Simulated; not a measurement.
## ZrSe3 and its competing phases

Method: DFT PBE, scalar-relativistic, plane waves, PAW. Settings: cutoff 420 eV, Γ-centred meshes spaced at most about 0.3 Å⁻¹, and about 0.25 Å⁻¹ or finer for metals (2π included), Gaussian smearing. No spin polarisation.

Formation energies are uncorrected and refer to the elements' standard structures at the same level.

These are static total energies at zero pressure. No dispersion correction is applied, so the spacing and binding between layers, chains or molecules are poorly described (P2_1/m), and this can change margins and order among such cells. The reference form of Se is held partly by dispersion forces, which this level lacks.

The competitors are the elements and 5 reference phases of this chemical system (from databases or known types: Zr2Se, Zr2Se3, ZrSe, ZrSe2, ZrSe3), relaxed at the same level; other known phases may be missing.

The candidate was reached from: random cell.

```cif
data_structure
_symmetry_space_group_name_H-M 'P 1'
_symmetry_Int_Tables_number 1
_cell_length_a 5.2951
_cell_length_b 5.2951
_cell_length_c 5.2147
_cell_angle_alpha 90.000
_cell_angle_beta 90.000
_cell_angle_gamma 112.775
_cell_volume 134.81
loop_
_atom_site_label
_atom_site_type_symbol
_atom_site_fract_x
_atom_site_fract_y
_atom_site_fract_z
_atom_site_occupancy
Zr1 Zr 0.50000 0.50000 0.50000 1
Se1 Se 0.50000 0.00000 0.50000 1
Se2 Se 0.00000 0.50000 0.50000 1
Se3 Se 0.50000 0.50000 0.00000 1
```

Q: Where does it stand against these competitors?

A: Not the lowest form: another structure of the same formula lies lower. Its formation energy is -0.586 eV/atom. The lowest competing phase at this composition is this:

| phase | space group | source | share of atoms | ΔE_f (eV/atom) |
| --- | --- | --- | --- | --- |
| ZrSe3 | P2_1/m (No. 11) | Materials Project | 1.0000 | -1.071 |

The candidate lies 0.48 eV/atom above this phase. The candidate matches no cell in the subsets of the Crystallography Open Database and the Materials Project at hand. A phase this far over the hull is unlikely to be made.
